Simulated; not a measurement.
La-139 NMR of the central transition in Sr2LaNbO6

Cell: a Materials Project structure (computed, not necessarily an observed phase).

```cif
data_Sr2LaNbO6
_symmetry_space_group_name_H-M 'Pn-3:1'
_symmetry_Int_Tables_number 201
_cell_length_a 8.5682
_cell_length_b 8.5682
_cell_length_c 8.5682
_cell_angle_alpha 90.000
_cell_angle_beta 90.000
_cell_angle_gamma 90.000
loop_
_atom_site_label
_atom_site_type_symbol
_atom_site_symmetry_multiplicity
_atom_site_Wyckoff_symbol
_atom_site_fract_x
_atom_site_fract_y
_atom_site_fract_z
Sr1 Sr 2 a 0.5000 0.5000 0.5000
Sr3 Sr 6 d 0.0000 0.0000 0.5000
La La 4 c 0.7500 0.7500 0.7500
Nb Nb 4 b 0.2500 0.2500 0.2500
O O 24 h 0.2117 0.2979 0.4786
```

One atom of each set is listed.

The numbers come from a DFT calculation (r2SCAN, plane waves and PAW, scalar-relativistic, 500 eV cutoff, Γ-centred 3×3×3 k-points, Fermi–Dirac smearing 0.02 eV).

La-139 has I = 7/2 and Q = 206.0 mb (Pyykkö 2018); at 14.1 T its Larmor frequency is ν₀ = 85.5 MHz (from the bare nuclear moment; shielding lowers the observed one by a per cent or two). Only the quadrupole interaction is simulated: positions count from each site's isotropic chemical shift, and J coupling is left out, as are shift anisotropy and dipolar coupling, which fast spinning averages.

Task: Simulate the second-order pattern (fast magic-angle spinning, Gaussian broadening 0.1 kHz) of site La (6 O at 2.38 Å).

Result: The calculation gives C_Q = -8.90 MHz and η = 0.00, so ν_Q = 0.636 MHz and the centre of gravity lies at -27.7 ppm (-2.37 kHz).

| offset (kHz) | height |
| --- | --- |
| -6.123 | 0 |
| -5.881 | 4 |
| -5.640 | 7 |
| -5.398 | 6 |
| -5.157 | 7 |
| -4.915 | 7 |
| -4.673 | 7 |
| -4.432 | 7 |
| -4.190 | 8 |
| -3.949 | 8 |
| -3.707 | 87 |
| -3.465 | 74 |
| -3.224 | 55 |
| -2.982 | 49 |
| -2.741 | 45 |
| -2.499 | 45 |
| -2.257 | 44 |
| -2.016 | 47 |
| -1.774 | 49 |
| -1.533 | 55 |
| -1.291 | 66 |
| -1.050 | 100 |
| -0.808 | 94 |
| -0.566 | 0 |

An axis of threefold or higher order runs through La, so V_zz lies along it and η is zero.

The largest force is 0.5 eV/Å, so the atoms aren't at the calculated equilibrium and relaxing them would move these values. Without spin–orbit coupling (the program notes it for La) the gradients can shift by some per cent, and by up to a factor of two, as the program warns.

A run of the calculation behind this (40 atoms in its input) needed 2.2 min (wall time) on one thread of Arm Neoverse V1. Launch command: `dft run input.yaml --threads 1 --pin off --max-ram 2560MiB --backend cpu --events-out ev --progress --plain --runs-dir out`. The host was shared with other jobs. The program was a development build.
